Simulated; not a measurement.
AlSiSnN:
```cif
data_Al3N3Si3Sn3
_chemical_formula_sum 'Al3 N3 Sn3 Si3'
_space_group_name_H-M_alt 'R3m :H'
_space_group_IT_number 160
_space_group_name_Hall 'R 3 -2"'
_cell_length_a 3.77340
_cell_length_b 3.77340
_cell_length_c 18.49505
_cell_angle_alpha 90.000
_cell_angle_beta 90.000
_cell_angle_gamma 120.000
loop_
_atom_site_label
_atom_site_type_symbol
_atom_site_symmetry_multiplicity
_atom_site_Wyckoff_symbol
_atom_site_fract_x
_atom_site_fract_y
_atom_site_fract_z
_atom_site_occupancy
Al1 Al 3 a 0.00000 0.00000 0.01550 1
N1 N 3 a 0.00000 0.00000 0.11836 1
Sn1 Sn 3 a 0.00000 0.00000 0.48861 1
Si1 Si 3 a 0.00000 0.00000 0.62757 1
```
(The calculation used a cell of 4 atoms; values per cell refer to that cell.)

Relaxed with r²SCAN.

### Question
Which orbitals make up the states near the Fermi level at the r²SCAN level (PAW)?

### Answer
Within 0.5 eV of the Fermi level: Si 3p 36 %, Sn 5p 16 %, Al 3p 16 %, N 2p 11 %, Sn 5s 9 %, N 2s 6 %. Projections are on Löwdin-orthogonalised atomic valence shells; empty p or d shells of many metals are not among them.

### Question
Tabulate the density of states.

### Answer
States/eV per cell of 4 atoms, in 0.25 eV bins, energy from the Fermi level.

| E (eV) | total | N 2p | Si 3p | Sn 5p |
|---|---|---|---|---|
| -7.85 | 1.54 | 0.36 | 0.13 | 0.11 |
| -7.60 | 2.92 | 0.75 | 0.32 | 0.15 |
| -7.35 | 1.98 | 0.45 | 0.19 | 0.12 |
| -7.10 | 1.07 | 0.23 | 0.09 | 0.08 |
| -6.85 | 0.19 | 0.04 | 0.04 | 0.00 |
| -6.60 | 0.08 | 0.01 | 0.02 | 0.00 |
| -6.35 | 0.01 | 0.00 | 0.00 | 0.00 |
| -6.10 | 0.82 | 0.32 | 0.18 | 0.12 |
| -5.85 | 1.87 | 0.85 | 0.26 | 0.37 |
| -5.60 | 2.27 | 1.13 | 0.23 | 0.41 |
| -5.35 | 2.13 | 1.13 | 0.17 | 0.37 |
| -5.10 | 1.96 | 1.14 | 0.11 | 0.34 |
| -4.85 | 2.07 | 1.32 | 0.08 | 0.36 |
| -4.60 | 2.08 | 1.42 | 0.07 | 0.36 |
| -4.35 | 1.56 | 0.94 | 0.18 | 0.23 |
| -4.10 | 1.68 | 0.83 | 0.35 | 0.19 |
| -3.85 | 2.09 | 0.88 | 0.57 | 0.20 |
| -3.60 | 2.86 | 0.95 | 0.93 | 0.30 |
| -3.35 | 2.24 | 0.54 | 0.79 | 0.32 |
| -3.10 | 1.55 | 0.40 | 0.54 | 0.20 |
| -2.85 | 1.35 | 0.37 | 0.48 | 0.17 |
| -2.60 | 1.35 | 0.38 | 0.50 | 0.16 |
| -2.35 | 1.86 | 0.47 | 0.79 | 0.22 |
| -2.10 | 1.26 | 0.24 | 0.62 | 0.10 |
| -1.85 | 0.92 | 0.11 | 0.49 | 0.04 |
| -1.60 | 0.91 | 0.09 | 0.48 | 0.04 |
| -1.35 | 0.97 | 0.09 | 0.50 | 0.05 |
| -1.10 | 0.96 | 0.07 | 0.51 | 0.04 |
| -0.85 | 1.00 | 0.06 | 0.55 | 0.05 |
| -0.60 | 1.55 | 0.11 | 0.79 | 0.10 |
| -0.35 | 1.54 | 0.13 | 0.66 | 0.18 |
| -0.10 | 1.24 | 0.12 | 0.45 | 0.21 |
| 0.15 | 1.49 | 0.18 | 0.50 | 0.27 |
| 0.40 | 1.51 | 0.20 | 0.44 | 0.32 |
| 0.65 | 1.61 | 0.22 | 0.40 | 0.41 |
| 0.90 | 1.27 | 0.19 | 0.31 | 0.33 |
| 1.15 | 0.80 | 0.15 | 0.09 | 0.24 |
| 1.40 | 0.58 | 0.13 | 0.04 | 0.17 |
| 1.65 | 1.18 | 0.21 | 0.17 | 0.17 |
| 1.90 | 1.44 | 0.28 | 0.19 | 0.21 |
| 2.15 | 1.27 | 0.26 | 0.14 | 0.26 |
| 2.40 | 1.79 | 0.40 | 0.11 | 0.53 |
| 2.65 | 2.20 | 0.48 | 0.13 | 0.84 |
| 2.90 | 1.23 | 0.16 | 0.12 | 0.49 |
| 3.15 | 2.03 | 0.19 | 0.28 | 0.58 |
| 3.40 | 2.23 | 0.22 | 0.31 | 0.67 |
| 3.65 | 1.37 | 0.11 | 0.20 | 0.43 |
| 3.90 | 0.90 | 0.06 | 0.12 | 0.31 |
| 4.15 | 1.77 | 0.13 | 0.18 | 0.58 |
| 4.40 | 2.72 | 0.19 | 0.26 | 0.91 |
| 4.65 | 3.19 | 0.24 | 0.24 | 1.28 |
| 4.90 | 2.74 | 0.22 | 0.21 | 1.05 |

The start of the workflow was typed in or built on a structure type; neither database checked (COD, Materials Project) lists it. Whether it is the stable phase at ambient conditions was not checked. The cell was relaxed with r²SCAN under the symmetry of its start; whether a distortion lowers the energy is not shown. Its formation energy is positive at this level, so the cell may be metastable or incomplete. Spin–orbit coupling is left out wherever it is not named.

Potentials: the earlier of the program's two PAW sets. The files were generated under PBE; for other functionals the program regenerates the frozen cores, and for LDA and PBEsol the local potential too.
